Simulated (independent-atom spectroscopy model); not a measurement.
## X-ray reflectivity of Ga₂O₃ / GaAs

Model calculation of the specular X-ray reflectivity by Parratt recursion with Névot-Croce roughness and Henke factors; no beam divergence or background; θ is the grazing angle of incidence, not 2θ. Photon energy 6930.3 eV; layers from the top.

```tsv
layer	density (g/cm³)	thickness (nm)	roughness of its top (nm)
Ga₂O₃	5.85	11.2	0.8
GaAs	5.32	substrate	0.16
```

```tsv
θ (°)	log₁₀ R
0.1	-0.01
0.15	-0.01
0.2	-0.01
0.25	-0.02
0.3	-0.03
0.35	-0.07
0.4	-0.46
0.45	-0.87
0.5	-1.31
0.55	-1.73
0.6	-2.03
0.65	-2.15
0.7	-2.21
0.75	-2.30
0.8	-2.45
0.85	-2.66
0.9	-2.92
0.95	-3.18
1	-3.37
1.05	-3.41
1.1	-3.40
1.15	-3.42
1.2	-3.50
1.25	-3.65
1.3	-3.88
1.35	-4.18
1.4	-4.49
1.45	-4.61
1.5	-4.52
1.55	-4.43
1.6	-4.42
1.65	-4.49
1.7	-4.66
1.75	-4.93
1.8	-5.38
1.85	-6.04
1.9	-6.00
1.95	-5.56
2	-5.36
2.05	-5.30
2.1	-5.36
2.15	-5.53
2.2	-5.82
2.25	-6.31
2.3	-7.08
2.35	-6.75
2.4	-6.29
2.45	-6.09
2.5	-6.03
2.55	-6.07
```

The reflectivity stays below one half from 0.4° on. Away from its ends the grid shows 3 minima deeper than 0.02 in log₁₀ R, and log₁₀ R is -6.1 at 2.55°.
